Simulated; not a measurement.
VSi:
```yaml
crystal:
  lattice:
    - [0.00000, 2.96005, 2.96005]
    - [2.96005, 0.00000, 2.96005]
    - [2.96005, 2.96005, 0.00000]
  atoms:
    - { symbol: V, position: [0.00000, 0.00000, 0.00000] }
    - { symbol: Si, position: [0.25000, 0.25000, 0.25000] }
    - { symbol: V, position: [0.50000, 0.50000, 0.50000] }
    - { symbol: Si, position: [0.75000, 0.75000, 0.75000] }
```
The run is spin-polarised; directions of the spins, atom by atom: ↑ 0 ↓ 0.

This is the PBEsol-relaxed structure.

All from DFT-PBEsol with PAW potentials, unless another level is named. Predict the electronic character.

metallic (no gap).

And the formation energy from the elements (no fitted shifts)?

-0.21 eV/atom.

Next, the density of states at the Fermi level?

0.55 states/eV per atom (mean over ±0.08 eV).

Space group Pm-3m (CsCl type). A made-up cell: these elements were put on the sites of a structure type; neither database checked (COD, Materials Project) lists it. Whether it is the stable phase at ambient conditions was not checked. Symmetry was held in the PBEsol relaxation, as lowered by the spin order. At this level the phase is mechanically unstable. Magnetic state: antiferromagnetic, chosen from 3 collinear starts compared on coarse meshes (ties went to the first, and starts can fall back to one state), not a proven ground state. The references are the lowest solids computed at this level, not always the standard phases.

Potentials: the earlier of the program's two PAW sets. The files were generated under PBE; for other functionals the program regenerates the frozen cores, and for LDA and PBEsol the local potential too.
